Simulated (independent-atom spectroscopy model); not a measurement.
**X-ray reflectivity of Cu / InP**

Simulated: specular X-ray reflectivity by Parratt recursion with Névot-Croce roughness and Henke factors; no beam divergence or background; θ is the grazing angle of incidence, not 2θ. Photon energy 10000 eV; layers from the top.

| layer | density (g/cm³) | thickness (nm) | roughness of its top (nm) |
| --- | --- | --- | --- |
| Cu | 8.85 | 19.7 | 0.94 |
| InP | 4.81 | substrate | 0.68 |

```csv
θ (°),log₁₀ R
0.09,-0.03
0.13,-0.05
0.17,-0.07
0.21,-0.09
0.25,-0.13
0.29,-0.21
0.33,-0.46
0.37,-1.18
0.41,-1.20
0.45,-1.57
0.49,-2.24
0.53,-1.98
0.57,-2.08
0.61,-2.71
0.65,-3.00
0.69,-2.65
0.73,-2.80
0.77,-3.49
0.81,-3.79
0.85,-3.31
0.89,-3.40
0.93,-4.02
0.97,-4.83
1.01,-4.00
1.05,-3.96
1.09,-4.43
1.13,-6.53
1.17,-4.78
1.21,-4.55
1.25,-4.85
1.29,-5.95
1.33,-5.69
1.37,-5.20
1.41,-5.32
1.45,-5.94
1.49,-6.60
1.53,-5.91
1.57,-5.86
1.61,-6.22
1.65,-6.90
1.69,-6.65
1.73,-6.47
1.77,-6.65
1.81,-7.11
1.85,-7.29
1.89,-7.12
1.93,-7.18
1.97,-7.48
2.01,-7.78
2.05,-7.77
```

The reflectivity stays below one half from 0.33° on. Away from its ends the grid shows 9 minima deeper than 0.02 in log₁₀ R, and log₁₀ R is -7.8 at 2.05°.
